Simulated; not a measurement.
Input:

Input:
```yaml
crystal:
  lattice:
    - [4.293497688, 0.0, 0.0]
    - [-2.146748844, 3.7182780689, 0.0]
    - [0.0, 0.0, 4.4948694749]
  atoms:
    - { symbol: La, position: [0.0, 0.0, 0.0] }
    - { symbol: Ga, position: [0.3333333333, 0.6666666667, 0.5] }
    - { symbol: Ga, position: [0.6666666667, 0.3333333333, 0.5] }
kpoints:
  mp_grid: { grid: [11, 11, 9] }
hamiltonian:
  xc: r2scan
  pseudopotentials: { kind: paw }
scf:
  occupations: { method: gaussian, width: 0.1 }
relax:
  f_tol: 0.01
  max_steps: 60
  cell: { stress_tol: 0.008 }
output: { eigenvalues: true }
```

Output (shortened):

```
Pseudopotential: La, paw, valence charge 11
Pseudopotential: Ga, paw, valence charge 13
Functional definition: r2SCAN
Crystal: 3 atoms, lattice volume = 71.758 Å³
Basis set: ecut = 500 eV, 1847 PW (Γ), exchange–correlation on 128×128×144 points (64 copies of the dense FFT grid, shifted against one another)
Bands: 23, of which v1, the nominal top of the filled ones, is band 19 counted from 1 (18 counted from 0)
Symmetry: 24 space group operations
Space group: P6/mmm (ITA 191), of the structure as read, at distance tolerance 4.2e-5 Å
k-points: 80 of 1089
SCF iter   1: F=—  HF=-13847.653999 eV  |F-HF|=—  |Δ(HF+E_count)|=         —  Δρ=9.74e-3  dr2=1.41e-1  dr2_τ=6.60e-3  ethr=1.77e-3  ⟨swp⟩=5.1  Hψ=7734  notcnv=0
preconditioner: auto → Kerker (q_TF=auto, 2.443 Å⁻¹)
SCF iter   2: F=—  HF=-13847.689850 eV  |F-HF|=—  |Δ(HF+E_count)|=   3.59e-2  Δρ=4.73e-3  dr2=5.09e-2  dr2_τ=3.67e-4  ethr=3.80e-4  ⟨swp⟩=2.8  Hψ=4208  notcnv=0  defer=20
SCF iter   3: F=—  HF=-13847.679757 eV  |F-HF|=—  |Δ(HF+E_count)|=   1.01e-2  Δρ=2.95e-3  dr2=1.73e-2  dr2_τ=1.33e-4  ethr=1.38e-4  ⟨swp⟩=3.4  Hψ=3680  notcnv=0  defer=20
SCF iter   4: F=—  HF=-13847.675962 eV  |F-HF|=—  |Δ(HF+E_count)|=   3.80e-3  Δρ=8.02e-4  dr2=5.04e-4  dr2_τ=1.75e-5  ethr=4.67e-5  ⟨swp⟩=3.1  Hψ=3664  notcnv=0  defer=20
SCF iter   5: F=—  HF=-13847.676062 eV  |F-HF|=—  |Δ(HF+E_count)|=   1.01e-4  Δρ=2.51e-4  dr2=1.02e-4  dr2_τ=4.61e-7  ethr=1.36e-6  ⟨swp⟩=2.1  Hψ=3662  notcnv=0  defer=20
SCF iter   6: F=—  HF=-13847.676077 eV  |F-HF|=—  |Δ(HF+E_count)|=   1.47e-5  Δρ=7.75e-5  dr2=1.24e-5  dr2_τ=9.50e-8  ethr=2.76e-7  ⟨swp⟩=2.0  Hψ=3236  notcnv=0  defer=20
SCF iter   7: F=—  HF=-13847.676075 eV  |F-HF|=—  |Δ(HF+E_count)|=   1.93e-6  Δρ=2.22e-5  dr2=5.52e-7  dr2_τ=7.57e-9  ethr=3.34e-8  ⟨swp⟩=2.0  Hψ=3297  notcnv=0  defer=20
SCF iter   8: F=-13847.676076 eV  HF=-13847.676076 eV  |F-HF|=2.67e-8  |Δ(HF+E_count)|=   6.47e-7  Δρ=7.82e-6  dr2=8.53e-8  dr2_τ=3.34e-10  ethr=2.70e-10  ⟨swp⟩=8.0  Hψ=9822  notcnv=0
SCF 1 converged in 8 iterations: F = -13847.676076 eV  dr2 = 8.53e-8
relax step   1: F+E_penalty+E_count = -13847.67607579 eV  Δ(F+E_penalty+E_count) = +0.000e0 eV  max|allowed force component| = 1.110e-16 eV/Å  Δτ_max = 0.0000 Å  P = +0.013 GPa  Ω = 71.758 Å³  (8 SCF iters, dr2 threshold 1.00e-7 eV, accepted)
Crystal: 3 atoms, lattice volume = 71.747 Å³
iter 1 solved again at ethr=7.62e-9 eV; its pass at ethr=3.10e-3 eV (dr2=2.82e-6 eV) is discarded
SCF iter   1: F=—  HF=-13847.676081 eV  |F-HF|=—  |Δ(HF+E_count)|=         —  Δρ=4.37e-5  dr2=2.72e-6  dr2_τ=2.41e-6  ethr=7.62e-9  ⟨swp⟩=2.9  Hψ=11980  notcnv=0
preconditioner: auto → Kerker (q_TF=auto, 2.443 Å⁻¹)
SCF iter   2: F=—  HF=-13847.676090 eV  |F-HF|=—  |Δ(HF+E_count)|=   9.06e-6  Δρ=2.65e-5  dr2=1.02e-6  dr2_τ=7.36e-9  ethr=7.35e-9  ⟨swp⟩=2.0  Hψ=3323  notcnv=0
SCF iter   3: F=—  HF=-13847.676090 eV  |F-HF|=—  |Δ(HF+E_count)|=   2.08e-7  Δρ=7.58e-6  dr2=6.90e-8  dr2_τ=1.45e-9  ethr=2.75e-9  ⟨swp⟩=2.0  Hψ=2215  notcnv=0
SCF iter   4: F=—  HF=-13847.676090 eV  |F-HF|=—  |Δ(HF+E_count)|=   8.26e-9  Δρ=3.73e-6  dr2=7.57e-9  dr2_τ=3.46e-10  ethr=1.87e-10  ⟨swp⟩=2.0  Hψ=3226  notcnv=0
SCF iter   5: F=-13847.676090 eV  HF=-13847.676090 eV  |F-HF|=3.09e-10  |Δ(HF+E_count)|=   4.19e-9  Δρ=2.10e-6  dr2=2.73e-9  dr2_τ=8.53e-11  ethr=1.43e-11  ⟨swp⟩=4.1  Hψ=6684  notcnv=0
SCF 2 converged in 5 iterations: F = -13847.676090 eV  dr2 = 2.73e-9
relax step   2: F+E_penalty+E_count = -13847.67608969 eV  Δ(F+E_penalty+E_count) = -1.390e-5 eV  max|allowed force component| = 1.295e-16 eV/Å  Δτ_max = 0.0000 Å  P = +0.012 GPa  Ω = 71.747 Å³  energy of the carried Pulay correction = +3.444e-6 eV  (5 SCF …
Crystal: 3 atoms, lattice volume = 71.759 Å³
iter 1 solved again at ethr=4.30e-10 eV; its pass at ethr=3.10e-3 eV (dr2=1.59e-7 eV) is discarded
SCF iter   1: F=—  HF=-13847.676086 eV  |F-HF|=—  |Δ(HF+E_count)|=         —  Δρ=1.03e-5  dr2=1.37e-7  dr2_τ=1.68e-7  ethr=4.30e-10  ⟨swp⟩=2.6  Hψ=11847  notcnv=0
preconditioner: auto → Kerker (q_TF=auto, 2.443 Å⁻¹)
SCF iter   2: F=—  HF=-13847.676086 eV  |F-HF|=—  |Δ(HF+E_count)|=   8.59e-7  Δρ=5.91e-6  dr2=4.55e-8  dr2_τ=3.65e-10  ethr=3.71e-10  ⟨swp⟩=2.0  Hψ=3323  notcnv=0
SCF iter   3: F=—  HF=-13847.676086 eV  |F-HF|=—  |Δ(HF+E_count)|=   9.92e-9  Δρ=2.19e-6  dr2=5.60e-9  dr2_τ=5.25e-11  ethr=1.23e-10  ⟨swp⟩=3.0  Hψ=3384  notcnv=0
SCF iter   4: F=-13847.676086 eV  HF=-13847.676086 eV  |F-HF|=2.36e-11  |Δ(HF+E_count)|=   1.42e-9  Δρ=8.17e-7  dr2=5.03e-10  dr2_τ=1.54e-11  ethr=2.79e-12  ⟨swp⟩=3.0  Hψ=8103  notcnv=0
SCF 3 converged in 4 iterations: F = -13847.676086 eV  dr2 = 5.03e-10
relax step   3: F+E_penalty+E_count = -13847.67608648 eV  Δ(F+E_penalty+E_count) = +3.214e-6 eV  max|allowed force component| = 3.084e-17 eV/Å  Δτ_max = 0.0000 Å  P = +0.001 GPa  Ω = 71.759 Å³  energy of the carried Pulay correction = -5.690e-7 eV  (4 SCF …
Crystal: 3 atoms, lattice volume = 71.759 Å³
iter 1 solved again at ethr=3.52e-8 eV; its pass at ethr=3.10e-3 eV (dr2=1.30e-5 eV) is discarded
SCF iter   1: F=—  HF=-13847.676087 eV  |F-HF|=—  |Δ(HF+E_count)|=         —  Δρ=1.13e-6  dr2=6.18e-10  dr2_τ=3.75e-10  ethr=3.52e-8  ⟨swp⟩=3.5  Hψ=13241  notcnv=0
preconditioner: auto → Kerker (q_TF=auto, 2.443 Å⁻¹)
SCF iter   2: F=—  HF=-13847.676088 eV  |F-HF|=—  |Δ(HF+E_count)|=   1.62e-6  Δρ=6.44e-7  dr2=3.36e-10  dr2_τ=2.29e-11  ethr=1.67e-12  ⟨swp⟩=3.5  Hψ=4777  notcnv=0
SCF iter   3: F=—  HF=-13847.676088 eV  |F-HF|=—  |Δ(HF+E_count)|=  1.29e-10  Δρ=3.79e-7  dr2=1.61e-10  dr2_τ=5.15e-12  ethr=9.08e-13 (applied; sched 1.00e-12)  ⟨swp⟩=2.2  Hψ=3263  notcnv=0
SCF iter   4: F=—  HF=-13847.676088 eV  |F-HF|=—  |Δ(HF+E_count)|=  6.73e-11  Δρ=1.02e-7  dr2=1.48e-11  dr2_τ=5.71e-13  ethr=4.36e-13 (applied; sched 1.00e-12)  ⟨swp⟩=2.0  Hψ=3276  notcnv=0
SCF iter   5: F=—  HF=-13847.676088 eV  |F-HF|=—  |Δ(HF+E_count)|=  3.64e-12  Δρ=3.62e-8  dr2=1.29e-12  dr2_τ=8.15e-14  ethr=4.00e-14 (applied; sched 1.00e-12)  ⟨swp⟩=3.0  Hψ=3329  notcnv=0
SCF iter   6: F=-13847.676088 eV  HF=-13847.676088 eV  |F-HF|=1.82e-12  |Δ(HF+E_count)|=  5.46e-12  Δρ=1.40e-8  dr2=2.51e-13  dr2_τ=2.86e-15  ethr=1.00e-12  ⟨swp⟩=4.7  Hψ=6682  notcnv=0
SCF 4 converged in 6 iterations: F = -13847.676088 eV  dr2 = 2.51e-13
relax step   4: F+E_penalty+E_count = -13847.67608821 eV  Δ(F+E_penalty+E_count) = -1.738e-6 eV  max|allowed force component| = 4.934e-17 eV/Å  Δτ_max = 0.0000 Å  P = +0.001 GPa  Ω = 71.759 Å³  stress off target by 1.50e-3 GPa  SCF on the basis re-selected at …
basis re-selected at this cell: Δ(F+E_penalty+E_count) = -1.738e-6 eV, ΔP =  0.000 GPa vs the last step
the relaxation is at rest under the 24 symmetry operations that the run kept from its start: a minimum is not shown …
SCF converged after 6 iterations
Stability not checked: this state was not tested for a lower state beside it, because too few of the mixer's solves of this state at the end of the SCF gave a …
Free energy (F): -13847.676088 eV
Harris-Foulkes:  -13847.676088 eV  (|F-HF|=1.82e-12)
Internal energy: -13847.668555 eV  (E = F + TS)
E sigma→0 (E₀):  -13847.672322 eV
Entropy (-TS):   -0.007533 eV (-2.511 meV/atom)
Fermi energy:    10.452504 eV
--- Per-component energies (eV) ---
  E_band       = -109.504533
  E_kinetic    = 422.462230
  E_local      = -4418.939649  (includes V_loc(G=0)·N_el)
  E_nonlocal   = 941.495874
  E_hartree    = 2057.112147
  E_xc         = -258.331889
  E_vxc        = -281.577579  (∫ρ·V_xc dr)
  E_paw        = -9438.919943  (= ΣΔE_a)
  E_vpaw       = -901.889992  (= ΣTr[D̂ρ^β])
  E_aug_tail   = -0.000085  (compensation charges beyond the density's cutoff)
  E_vtau       = 14.720386  (kinetic-family band-sum trace: ∫τ·v_τ [+ j·A + Jᵃ·Aᵃ] dr)
  E_ewald      = -3151.309614
  E_core_change = -1.237627  (= ΣΔE_core)
  E_smearing   = -0.007533  (= −TS)
  E_closure    =  0.000000  (closes the sum)
  Σ components = -13847.676088   (vs F -13847.676088, Δ=0.00e0)
  [band-id]    e_kinetic+e_local+e_nonlocal+2·e_hartree+e_vxc+e_vpaw+e_augmentation_tail+e_vtau = -109.504521   (vs E_band -109.504533, Δ=1.18e-5)
--- Forces (eV/Å), atoms counted from 1 ---
  atom   1  La     0.00000000     0.00000000     0.00000000
  atom   2  Ga     0.00000000     0.00000000     0.00000000
  atom   3  Ga     0.00000000     0.00000000     0.00000000
  max |Σ_I F_I| component: 7.40e-17 eV/Å
--- Stress (GPa, compression-positive) ---
        0.001505       0.000000       0.000000
        0.000000       0.001505       0.000000
        0.000000       0.000000       0.001047
  P = ⅓ Tr σ = 0.0014 GPa (0.014 kbar)
--- Band table (eV; the first three rows and the last of 80) ---
  k-point 0: bands = ["-23.3226", "-6.6309", "-6.4181", "-6.4181", "-4.5325", "-4.4583", "-4.4583", "-4.4242", "-4.4242", "-4.2671", "-4.2671", "-4.1787", "-4.1787", "-4.1331", "0.9633", "9.8038", "9.8038", "10.1287", "10.2866", "11.0997", "12.5416", "12.5416", "12.7998"]
  k-point 1: bands = ["-23.3215", "-6.6656", "-6.4158", "-6.4158", "-4.5300", "-4.4582", "-4.4582", "-4.4248", "-4.4248", "-4.2711", "-4.2711", "-4.1749", "-4.1749", "-4.1321", "1.0736", "9.2819", "9.8799", "9.8799", "10.9864", "11.1705", "12.4619", "12.4619", "12.7854"]
  k-point 2: bands = ["-23.3187", "-6.7509", "-6.4102", "-6.4102", "-4.5240", "-4.4581", "-4.4581", "-4.4264", "-4.4264", "-4.2800", "-4.2800", "-4.1664", "-4.1664", "-4.1296", "1.3685", "8.3031", "10.0983", "10.0983", "11.3789", "11.6712", "12.1791", "12.1791", "12.7301"]
  k-point 79: bands = ["-23.2837", "-6.7563", "-6.6789", "-6.6158", "-4.6891", "-4.5310", "-4.5036", "-4.4682", "-4.2927", "-4.2634", "-4.1637", "-4.1490", "-4.1349", "-3.9745", "3.5673", "4.2234", "8.3168", "9.6814", "9.8210", "12.6772", "12.7114", "12.8179", "12.8384"]
--- Relaxed structure (3 steps of the walk, 3 accepted, 1 SCFs on fresh bases) ---
  F+E_penalty+E_count = -13847.67608821 eV   max|allowed force component| = 4.934e-17 eV/Å   (the final SCF, on the basis selected at the relaxed cell)
  cell:  # Å, volume = 71.7592 Å³
    - [4.29473805562378, 0.0, 0.0]
    - [-2.14736902781189, 3.719352258769979, 0.0]
    - [0.0, 0.0, 4.4923508790954685]
  atoms:
    - { symbol: La, position: [0.0, 0.0, 0.0] }
    - { symbol: Ga, position: [0.33333333333333337, 0.6666666666666667, 0.5] }
    - { symbol: Ga, position: [0.6666666666666667, 0.33333333333333337, 0.5] }
```

Cost: roughly 100 core-seconds on shared cores.

The first step of the workflow began from a Materials Project structure, measured or hypothetical; the Crystallography Open Database files this formula in space group No. 191, but the cells were not matched. Whether it is the stable phase at ambient conditions was not checked. The r²SCAN relaxation kept the symmetry of its start; whether a distortion lowers the energy is not shown. Scalar-relativistic: spin–orbit coupling is off unless named, which matters more the heavier the elements.

Potentials: the later of the program's two PAW sets.

The program is a plane-wave DFT code.
